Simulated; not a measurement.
Structures of BaZnIn3: which is lowest?

Plane-wave DFT with scalar-relativistic PAW potentials, cutoff 420 eV, Γ-centred meshes chosen by cell and gap, Gaussian smearing with energies taken to zero width. Every cell was relaxed (cell and atoms) in a run of its own, within the symmetry of its start. Functional: PBE.

Relaxed structures (starts from databases or built by putting these elements on another compound's sites):
A. Pm-3m, 5 atoms in the computed cell, a = 5.398 Å; sites (symmetry × multiplicity) Ba m-3m × 1, Zn m-3m × 1, In 4/mm.m × 3; start: built
B. P4mm, 5 atoms in the computed cell, a = 4.756 Å, c = 6.305 Å; sites (symmetry × multiplicity) Ba 4mm × 1, Zn 4mm × 1, In 2mm. × 2 + 4mm × 1; start: built

**Question.** Rank them by energy. Could pressure change the order?

**Answer.**
| structure | group | E − E(lowest) (meV/atom) | V (Å³/atom) | gap on mesh (eV) |
| --- | --- | --- | --- | --- |
| B | P4mm | 0.0 | 28.53 | 0.00 |
| A | Pm-3m | 206 | 31.46 | 0.00 |

B is lowest, 206 meV/atom under A. The lowest is also the densest of these, so pressure wouldn't bring one of the others in at first order. Other structures may lie lower than all of these, and vibrations aren't counted.

Spin-orbit coupling is left out, which matters for the bands of heavy elements.

Timing: of two timed runs behind this (PBE cell relaxation; inputs of 5 atoms), the shorter took 63 s of wall time and the longer 5.6 min, on one thread of Arm Neoverse V1. Launch command: `dft run input.yaml --threads 1 --pin off --max-ram 2560MiB --backend cpu --events-out ev --progress --plain --runs-dir out`. The hosts were shared, and the program was a development build.
